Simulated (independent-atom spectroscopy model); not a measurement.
## X-ray reflectivity of TiO₂ / Si

Simulated: specular X-ray reflectivity by Parratt recursion with Névot-Croce roughness and Henke factors; no beam divergence or background; θ is the grazing angle of incidence, not 2θ. Photon energy 17479.3 eV; layers from the top.

```csv
layer,density (g/cm³),thickness (nm),roughness of its top (nm)
TiO₂,3.93,4.52,0.13
Si,2.33,substrate,0.55
```

(θ (°), log₁₀ R): (0.100, -0.02), (0.150, -1.06), (0.200, -1.53), (0.250, -1.94), (0.300, -2.34), (0.350, -2.78), (0.400, -3.24), (0.450, -3.63), (0.500, -3.78), (0.550, -3.77), (0.600, -3.79), (0.650, -3.86), (0.700, -4.00), (0.750, -4.18), (0.800, -4.39), (0.850, -4.59), (0.900, -4.74), (0.950, -4.80), (1.000, -4.84), (1.050, -4.88), (1.100, -4.94), (1.150, -5.03), (1.200, -5.14), (1.250, -5.25), (1.300, -5.35), (1.350, -5.43), (1.400, -5.49), (1.450, -5.55), (1.500, -5.60), (1.550, -5.67), (1.600, -5.74), (1.650, -5.81), (1.700, -5.87), (1.750, -5.94), (1.800, -6.00), (1.850, -6.06), (1.900, -6.12), (1.950, -6.18), (2.000, -6.23), (2.050, -6.29), (2.100, -6.35), (2.150, -6.40), (2.200, -6.46), (2.250, -6.51), (2.300, -6.57), (2.350, -6.62), (2.400, -6.68), (2.450, -6.73), (2.500, -6.78), (2.550, -6.83), (2.600, -6.88), (2.650, -6.94), (2.700, -6.99), (2.750, -7.04), (2.800, -7.09), (2.850, -7.14), (2.900, -7.19), (2.950, -7.24), (3.000, -7.29), (3.050, -7.34)

The reflectivity stays below one half from 0.15° on. Away from its ends the grid shows no minima deeper than 0.02 in log₁₀ R, and log₁₀ R is -7.3 at 3.05°.
